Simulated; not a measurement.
Relaxed Cu₃Au (Cu3Au type):

```yaml
crystal:
  lattice:
    - [7.56101, 0.00000, 0.00000]
    - [0.00000, 3.78050, 0.00000]
    - [0.00000, 0.00000, 3.78050]
  atoms:
    - { symbol: Cu, position: [0.00000, 0.50000, 0.50000] }
    - { symbol: Cu, position: [0.50000, 0.50000, 0.50000] }
    - { symbol: Cu, position: [0.25000, 0.50000, 0.00000] }
    - { symbol: Cu, position: [0.75000, 0.50000, 0.00000] }
    - { symbol: Cu, position: [0.25000, 0.00000, 0.50000] }
    - { symbol: Cu, position: [0.75000, 0.00000, 0.50000] }
    - { symbol: Au, position: [0.00000, 0.00000, 0.00000] }
    - { symbol: Au, position: [0.50000, 0.00000, 0.00000] }
```

A phonon eigenvector at X = (0.5, 0.0, 0.0) is frozen into this cell: atom i moves by Q times the vector below, so Q is the largest atomic displacement, in Å. The cell is held. It is one choice among 2 degenerate patterns. (q is in reciprocal vectors of the primitive cell; the cell shown is doubled to hold the pattern.)

| atom | x | y | z |
|---|---|---|---|
| Cu1 | 0.000 | 0.000 | -0.890 |
| Cu2 | 0.000 | 0.000 | 0.890 |
| Au7 | 0.000 | 0.000 | -1.000 |
| Au8 | 0.000 | 0.000 | 1.000 |

Atoms not listed stay in place.

These are PBE (plane waves to 420 eV, PAW, scalar-relativistic) values and carry that method's errors. k mesh 6×12×12 (Γ-centred), Fermi-Dirac smearing 0.05 eV. The energy includes the smearing's −TS. Compression counts positive. With partly filled bands, energies and forces of such displacements shift with the k mesh and the smearing. Cu3Au is run without spin polarisation. Cu3Au was relaxed with its symmetry unable to fall. Spin-orbit coupling is left out, though Au is heavy. The zero of ΔE is the undisplaced structure.

```json
[
 {"Q (Å)": "-0.280", "P (GPa)": "2.6", "ΔE (meV/cell)": "?"},
 {"Q (Å)": "-0.233", "P (GPa)": "1.8", "ΔE (meV/cell)": "304"},
 {"Q (Å)": "-0.187", "P (GPa)": "1.1", "ΔE (meV/cell)": "?"},
 {"Q (Å)": "-0.140", "P (GPa)": "0.6", "ΔE (meV/cell)": "108"},
 {"Q (Å)": "-0.093", "P (GPa)": "0.3", "ΔE (meV/cell)": "?"},
 {"Q (Å)": "-0.047", "P (GPa)": "0.1", "ΔE (meV/cell)": "12"},
 {"Q (Å)": "0.000", "P (GPa)": "0.0", "ΔE (meV/cell)": "0"},
 {"Q (Å)": "0.047", "P (GPa)": "0.1", "ΔE (meV/cell)": "12"},
 {"Q (Å)": "0.093", "P (GPa)": "0.3", "ΔE (meV/cell)": "?"},
 {"Q (Å)": "0.140", "P (GPa)": "0.6", "ΔE (meV/cell)": "108"},
 {"Q (Å)": "0.187", "P (GPa)": "1.1", "ΔE (meV/cell)": "?"},
 {"Q (Å)": "0.233", "P (GPa)": "1.8", "ΔE (meV/cell)": "304"},
 {"Q (Å)": "0.280", "P (GPa)": "2.6", "ΔE (meV/cell)": "?"}
]
```

**Question.** What belongs in the gaps?

**Answer.** 
- -0.280, ΔE (meV/cell): 443
- -0.187, ΔE (meV/cell): 193
- -0.093, ΔE (meV/cell): 48
- 0.093, ΔE (meV/cell): 48
- 0.187, ΔE (meV/cell): 193
- 0.280, ΔE (meV/cell): 443

(A displaced cell: forces are minus the slopes of the energy, force constants its curvatures, and phonons follow from these.)
